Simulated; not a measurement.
Yb (bcc (W type), Im-3m) at seven volumes, PBEsol (plane waves, PAW), scaled uniformly. One row is withheld.

| V (Å³/atom) | P (GPa) |
|---|---|
| 28.835 | 2.61 |
| 29.786 | 1.60 |
| 30.736 | 0.74 |
| 31.687 | 0.00 |
| 32.638 | -0.64 |
| 33.588 | -1.20 |
| 34.539 | ? |

Problem. Fit the shown pressures and predict the withheld one.

Solution. P = (3/2)B₀(x^(7/2) − x^(5/2))[1 + (3/4)(B′ − 4)(x − 1)] with x = (V₀/V)^(2/3). Least squares on the six rows gives V₀ = 31.684 Å³/atom, B₀ = 23.0 GPa, B′ = 3.93. At V = 34.539, x = 0.9441 and P = -1.68 GPa. The run itself gave -1.68 GPa.

The first step of the workflow began from a Materials Project structure, measured or hypothetical; the Crystallography Open Database copy checked does not list it. It is not the phase usual at ambient conditions (space group No. 225). The PBEsol relaxation kept the symmetry of its start; whether a distortion lowers the energy is not shown. No spin polarisation was allowed. The 4f shell is in the valence. No Hubbard U is applied. Spin–orbit coupling is left out wherever it is not named.

Potentials: the earlier of the program's two PAW sets. The files were generated under PBE; for other functionals the program regenerates the frozen cores, and for LDA and PBEsol the local potential too.
